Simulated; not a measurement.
Co6W7 (R-3m), relaxed with PBE (plane waves, PAW): a = 4.8023 Å, b = 4.8023 Å, c = 25.9566 Å, α = 90.00°, β = 90.00°, γ = 120.00°.

| Property | Value |
|---|---|
| ΔH_f (eV/atom) | -0.05 |

Problem. The same phase is relaxed and computed with r²SCAN in the same code. What are the cell and these values now?

Solution. a = 4.7689 Å, b = 4.7689 Å, c = 25.7429 Å, α = 90.00°, β = 90.00°, γ = 120.00°.

- ΔH_f (eV/atom): 0.09

Typed or built starts, not in the databases checked: Co6W7, R-3m (Pearson symbol hR13). Began spin-polarised and lost the moments: Co6W7, R-3m (Pearson symbol hR13) with PBE; Co6W7, R-3m (Pearson symbol hR13) with r²SCAN. All cells were relaxed under the symmetry of their starts (and spin orders); stability against distortions was not tested throughout. Spin–orbit coupling is left out wherever it is not named.

Potentials: the earlier of the program's two PAW sets. The files were generated under PBE; for other functionals the program regenerates the frozen cores, and for LDA and PBEsol the local potential too.

The program is a plane-wave DFT code.

Formation energies count from the lowest solids of the elements computed at the same level, not from gases.
